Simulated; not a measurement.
Cu₃Pd: stiffness from a series of strains

```xyz
4
Lattice="3.6970 0.0000 0.0000 0.0000 3.6970 0.0000 0.0000 0.0000 3.6590" Properties=species:S:1:pos:R:3 pbc="T T T"
Cu    0.0000    1.8485    1.8295
Cu    1.8485    0.0000    1.8295
Cu    1.8485    1.8485    0.0000
Pd    0.0000    0.0000    0.0000
```

Atom numbers follow the list: Cu1, Cu2, Cu3, Pd4.

The cell comes from COD entry 1525112, which wasn't checked; take it as a given geometry.

Spin polarisation is left out, and whether a magnetic state lies lower isn't shown here.

All numbers below come from DFT, PBEsol, all-electron LAPW, scalar-relativistic.

Numerical set-up: a Γ-centred 11×11×11 k mesh, Fermi–Dirac smearing of 0.05 eV, basis error target 1 meV/atom, no spin polarisation.

The strain is applied along the Cartesian axes of the cell as listed (the other components stay zero). Fractional coordinates are held (clamped ions).

σ is the change of stress from the unstrained cell, whose pressure is -4.02 GPa (positive in compression); in σ tension is positive, so slopes are stress–strain coefficients at that pressure. In a metal the k mesh adds noise.

Only quantities that a quadratic follows smoothly over the whole series are listed; rougher ones are left out.

```
εxx = εyy  σzz (GPa)  σxx (GPa)
  -0.0200      -6.14      -7.47
  -0.0100      -2.92      -3.50
   0.0000       0.00       0.00
   0.0200       5.03       5.79
```

Q: Fit the series and read off the stiffness at zero strain.

A: Least-squares fits y = p0 + p1 x + p2 x² to the rows give σzz (GPa): p1 = 279, p2 = -1400; σxx (GPa): p1 = 331, p2 = -2100. So C13 + C23 = 279 GPa and C11 + C12 = 331 GPa, for these axes.

Q: One run, at εxx = εyy = 0.0100, is withheld. Predict its row.

A: The fits give 2.66, 3.11; the run gave 2.64, 3.08.

Time and hardware: 5 timed runs behind this (inputs of 4 atoms) took 78 s to 2.4 min of wall time each (median 83 s), on one thread of Intel Xeon 6975P-C (Granite Rapids) or Intel Xeon Platinum 8488C (Sapphire Rapids). Launch command: `dft run input.yaml --threads 1 --pin off --max-ram 4096MiB --backend cpu --events-out ev --progress --plain --runs-dir out`. The hosts were shared, so the times are rough. The program was a development build.
